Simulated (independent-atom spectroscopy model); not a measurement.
Simulated: specular X-ray reflectivity by Parratt recursion with Névot-Croce roughness and Henke factors; no beam divergence or background; θ is the grazing angle of incidence, not 2θ. Photon energy 17479.3 eV (λ = 0.7093 Å).

Task: A film of Zr lies on InP (density 4.81 g/cm³, roughness 0.2 nm). What thickness, density and surface roughness give this curve?

(θ (°), log₁₀ R): (0.070, -0.01), (0.090, -0.01), (0.110, -0.02), (0.130, -0.03), (0.150, -0.35), (0.170, -1.12), (0.190, -1.51), (0.210, -1.59), (0.230, -1.88), (0.250, -2.29), (0.270, -2.48), (0.290, -2.48), (0.310, -2.61), (0.330, -2.92), (0.350, -3.27), (0.370, -3.32), (0.390, -3.27), (0.410, -3.39), (0.430, -3.72), (0.450, -4.14), (0.470, -4.13), (0.490, -3.99), (0.510, -4.07), (0.530, -4.41), (0.550, -5.02), (0.570, -5.00), (0.590, -4.70), (0.610, -4.70), (0.630, -5.01), (0.650, -5.84), (0.670, -6.08), (0.690, -5.39), (0.710, -5.28), (0.730, -5.50), (0.750, -6.16), (0.770, -6.92), (0.790, -6.01), (0.810, -5.80), (0.830, -5.91), (0.850, -6.28), (0.870, -6.66), (0.890, -6.43), (0.910, -6.24), (0.930, -6.26), (0.950, -6.45), (0.970, -6.64), (0.990, -6.65), (1.010, -6.56), (1.030, -6.56), (1.050, -6.65)

Result: The curve was made with thickness 18.9 nm, density 5.84 g/cm³ and roughness 0.97 nm. In a fit the fringe spacing fixes the thickness, the fringe contrast, and the critical angle where the film's is the higher one, the density, and the decay at high angle the roughness. Three successive clear minima on this grid, from 0.77° to 0.99°, give λ/(2Δsin θ) ≈ 18 nm without a refraction correction.
